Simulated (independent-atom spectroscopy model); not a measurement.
Calculated: angle-resolved photoelectron peak ratio of a uniform film on a substrate, with effective attenuation lengths from TPP-2M inelastic mean free paths (nominal band gaps) corrected for elastic scattering by the single-scattering albedo, Dirac-Hartree-Slater cross sections, magic-angle geometry in the dipole approximation. Angles are from the surface normal. Film TiN (4.63 g/cm³) on SiC (3.21 g/cm³), photon energy 1486.7 eV, peaks Ti 2p3/2 (film) and C 1s (substrate).

Attenuation lengths: 1.73 nm for the film peak in the film, 1.97 nm for the substrate peak in the film and 2.32 nm in the substrate.

Q: The model is R = R∞·[1 − exp(−d/(L_f cos θ))]/exp(−d/(L_s cos θ)), with L_f and L_s the lengths of the film and substrate peaks in the film, and R∞ = 3.576 the ratio of the two bulk signals. How thick is the film?

```
emission angle (°)  film/substrate ratio
                 0                  2.94
                10                  3.00
                20                  3.19
                30                  3.55
                40                  4.18
                45                  4.67
                50                  5.36
                55                  6.35
```

A: d = 1.1 nm. At normal emission 1 − exp(−d/L_f) = 0.471 and exp(−d/L_s) = 0.572, which gives R ≈ 2.94.
